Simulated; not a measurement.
## The B–Br system

All numbers below come from DFT PBE, scalar-relativistic, plane waves, PAW. Settings: cutoff 420 eV, Γ-centred meshes spaced at most about 0.3 Å⁻¹, and about 0.25 Å⁻¹ or finer for metals (2π included), Gaussian smearing. No spin polarisation.

Energies over the elements count from the elements' standard structures at the same level, with no fitted energy shifts. The references include crystalline Br.

These are static total energies at zero pressure. Weakly bound directions are ill-defined at this level, which has no dispersion term (B3Br R-3, BBr P-62m, BBr3 P6_3/m, BBr6 Im-3m). Kohn–Sham gaps at this level usually fall short of measured ones. In B2Br P6_222, BBr6 Im-3m an odd number of electrons in the primitive cell allows no gap without spin; a larger cell or a magnetic state could open one. The reference form of Br is held partly by dispersion forces, which this level lacks.

Database cells and invented structures were relaxed alike (other known phases may be missing); the table has the lowest at each composition (cells that fell apart into unbonded atoms are left out).

```csv
phase,lowest structure,reached from,V (Å³/atom),ΔE_f (eV/atom),above hull (eV/atom),gap on mesh (eV)
B3Br,R-3 (No. 148),anti-ScCl3 type (R-3),16.4,0.300,0.476,0.97
B2Br,P6_222 (No. 180),anti-BeF2 type (P6_222),16.5,0.748,0.982,0.00
B5Br3,Pm-3m (No. 221),random cell,13.4,1.891,2.154,0.00
BBr,P-62m (No. 189),random cell with space group P3,26.5,0.264,0.615,1.17
BBr3,P6_3/m (No. 176),a cell as deposited in COD,43.2,-0.527,0.000,3.86
BBr6,Im-3m (No. 229),RuF6 type (Im-3m),39.3,0.364,0.665,0.00
```

On the hull of the phases computed: BBr3.

B3Br in this cell would release 0.48 eV/atom by parting into 66.7 % B + 33.3 % BBr3 (shares of atoms). BBr in this cell would release 0.62 eV/atom by parting into 33.3 % B + 66.7 % BBr3 (shares of atoms). BBr6 in this cell would release 0.67 eV/atom by parting into 42.9 % Br + 57.1 % BBr3 (shares of atoms). Some types were kept out of the candidates beforehand, so the set may lack a known form.
